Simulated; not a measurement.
Here is the system:

As:
```
CELL_PARAMETERS angstrom
      1.89124     1.09191     3.36662
     -1.89124     1.09191     3.36662
      0.00000    -2.18381     3.36662
ATOMIC_POSITIONS crystal
  As 0.23020 0.23020 0.23020
  As 0.76980 0.76980 0.76980
```

This is the PBEsol-relaxed structure.

All from PBEsol in a plane-wave PAW code, unless another level is named. Give the electronic character.

metallic (no gap).

Next, the density of states at the Fermi level?

0.06 states/eV per atom (mean over ±0.08 eV).

Space group R-3m (A7 (α-As type)). The cell was relaxed with PBEsol under the symmetry of its start. Scalar-relativistic: spin–orbit coupling is off unless named, which matters more the heavier the elements.

Potentials: the earlier of the program's two PAW sets. The files were generated under PBE; for other functionals the program regenerates the frozen cores, and for LDA and PBEsol the local potential too.
